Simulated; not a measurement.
### Question
AlRu (CsCl type, space group No. 221) is relaxed with PBE (plane waves, PAW). What lattice parameters of the conventional cell result?

### Answer
a = 3.004 Å.

Space group Pm-3m (CsCl type). Symmetry was held in the PBE relaxation. The run is not spin-polarised.

Potentials: the earlier of the program's two PAW sets.
